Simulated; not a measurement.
**Energy ranking of RbGeN structures**

Computed with DFT PBE, scalar-relativistic, plane waves, PAW. All cells share a 420 eV cutoff and Γ-centred k meshes spaced at most about 0.3 Å⁻¹ (about 0.25 or finer for metals, 2π included). No spin polarisation.

Energies over the elements count from the elements' standard structures at the same level (N₂ as a molecule), with no fitted energy shifts.

All energies are static (0 K, no zero-point motion). The comparison covers the computed candidates alone. Kohn–Sham gaps at this level usually fall short of measured ones.

Invented guesses were relaxed alike, and ends that match in structure were merged. ΔE counts from the first row. Coordination counts N atoms around Ge and Rb (those within 1.25 times the shortest such distance or 1.15 times the sum of covalent radii; the shortest distance is added where it is long for a bond). The ends were matched against large subsets of the Crystallography Open Database and the Materials Project, so a missing match doesn't prove that a structure is unreported.

```
#          reached from  type and space group  atoms  Å³/atom           coordination  ΔE (meV/atom)  gap on mesh (eV)  in databases
1  LaAsRh type (I4_1md)      I4_1md (No. 109)      6     27.3             Rb 2, Ge 1              0              1.49      no match
2  BaMnGe type (P4/nmm)      P4/nmm (No. 129)      6     29.6  Rb 5 from 3.6 Å, Ge 4            130              0.00      no match
3     YAlGe type (Cmcm)         Cmcm (No. 63)      6     19.9             Rb 4, Ge 4            140              0.00      no match
4           random cell         Immm (No. 71)      3     28.8             Rb 2, Ge 2            173              0.00      no match
5           random cell      P4/mmm (No. 123)      3     30.4  Rb 8 from 4.0 Å, Ge 2            242              0.00      no match
```

The lowest: Space group I4_1md (No. 109), tetragonal, a = 5.070 Å, c = 12.763 Å. Around Rb lie 2 N at 3.06 Å and 4 Ge at 3.59 Å; Ge has 1 N at 1.73 Å, 2 N at 2.93 Å and 4 Rb at 3.59 Å; around N lie 1 Ge at 1.73 Å, 2 Ge at 2.93 Å and 2 Rb at 3.06 Å. Its energy over the elements is +0.339 eV/atom. It can't be a ground state, since the elements alone are lower. An observed structure of this formula, if there is one, may be missing.

Space group I4_1md (No. 109). a = 5.070 Å, b = 5.070 Å, c = 12.763 Å, α = 90.00°, β = 90.00°, γ = 90.00°
```json
{"atom": "Rb", "site": "4a", "symmetry": "2mm.", "x": "0.5000", "y": "0.5000", "z": "0.8004"}
{"atom": "Ge", "site": "4a", "symmetry": "2mm.", "x": "0.0000", "y": "0.0000", "z": "0.7799"}
{"atom": "N", "site": "4a", "symmetry": "2mm.", "x": "0.0000", "y": "0.0000", "z": "0.9156"}
```

The second: Space group P4/nmm (No. 129), tetragonal, a = 4.150 Å, c = 10.328 Å. Rb has 4 Ge at 3.60 Å, 5 N at 3.65–3.69 Å and 4 Rb at 4.15 Å; Ge is surrounded by 4 N at 2.19 Å, 4 Ge at 2.93 Å and 4 Rb at 3.60 Å; N is surrounded by 4 Ge at 2.19 Å, 4 N at 3.25 Å and 5 Rb at 3.65–3.69 Å. The shortest distance is 1.73 Å (Ge–N) in the first and 2.19 Å (Ge–N) in the second. Cells relaxed within their symmetry can be saddle points. Some candidate types were left out of the draw beforehand, so a known form may be missing.
